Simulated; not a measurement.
**In5GaP6 and its competing phases**

The calculation used DFT PBE, scalar-relativistic, plane waves, PAW. Settings: cutoff 420 eV, Γ-centred meshes spaced at most about 0.3 Å⁻¹, and about 0.25 Å⁻¹ or finer for metals (2π included), Gaussian smearing. No spin polarisation.

The zero of energy is the elements' standard structures at the same level; no fitted shifts are applied. The references include black phosphorus.

Temperature and zero-point effects are left out. The reference form of P is held partly by dispersion forces, which this level lacks.

The competitors are the elements and 6 reference phases of this chemical system (from databases or known types: GaP, In3Ga, InGa, InGaP2, InP, InP3), relaxed at the same level; other known phases may be missing.

The candidate was reached from: In and Ga ordered on rock salt sites.

Space group P4/mmm (No. 123). a = 3.883 Å, b = 3.883 Å, c = 16.464 Å, α = 90.00°, β = 90.00°, γ = 90.00°
```tsv
atom	site	symmetry	x	y	z
In	2g	4mm	0.0000	0.0000	0.6689
In	2h	4mm	0.5000	0.5000	0.8365
In	1d	4/mmm	0.5000	0.5000	0.5000
Ga	1a	4/mmm	0.0000	0.0000	0.0000
P	2g	4mm	0.0000	0.0000	0.8464
P	1c	4/mmm	0.5000	0.5000	0.0000
P	2h	4mm	0.5000	0.5000	0.3274
P	1b	4/mmm	0.0000	0.0000	0.5000
```

Problem. Into what would it decompose?

Solution. Its formation energy is 0.012 eV/atom. The lowest competing mixture at this composition is this:

| phase | space group | source | share of atoms | ΔE_f (eV/atom) |
| --- | --- | --- | --- | --- |
| GaP | F-43m (No. 216) | Materials Project | 0.1667 | -0.432 |
| InP | F-43m (No. 216) | Materials Project | 0.8333 | -0.245 |

The mixture lies at -0.276 eV/atom, and the candidate lies 0.29 eV/atom above it. The candidate matches no cell in the subsets of the Crystallography Open Database and the Materials Project at hand. The margin is far too high for a likely synthesis.
